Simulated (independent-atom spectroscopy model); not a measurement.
Calculated: angle-resolved photoelectron peak ratio of a uniform film on a substrate, with effective attenuation lengths from TPP-2M inelastic mean free paths (nominal band gaps) corrected for elastic scattering by the single-scattering albedo, Dirac-Hartree-Slater cross sections, magic-angle geometry in the dipole approximation. Angles are from the surface normal. Film Ti (4.54 g/cm³) on Si (2.33 g/cm³), photon energy 9251.7 eV, peaks Ti 1s (film) and Si 1s (substrate).

Attenuation lengths: 6.36 nm for the film peak in the film, 10.3 nm for the substrate peak in the film and 12.1 nm in the substrate.

Question: The model is R = R∞·[1 − exp(−d/(L_f cos θ))]/exp(−d/(L_s cos θ)), with L_f and L_s the lengths of the film and substrate peaks in the film, and R∞ = 3.239 the ratio of the two bulk signals. How thick is the film?

```
emission angle (°)  film/substrate ratio
                 0                 0.733
                10                 0.745
                20                 0.782
                30                 0.851
                40                 0.966
                45                  1.05
                50                  1.16
                55                  1.31
```

Answer: d = 1.4 nm. At normal emission 1 − exp(−d/L_f) = 0.198 and exp(−d/L_s) = 0.873, which gives R ≈ 0.733.
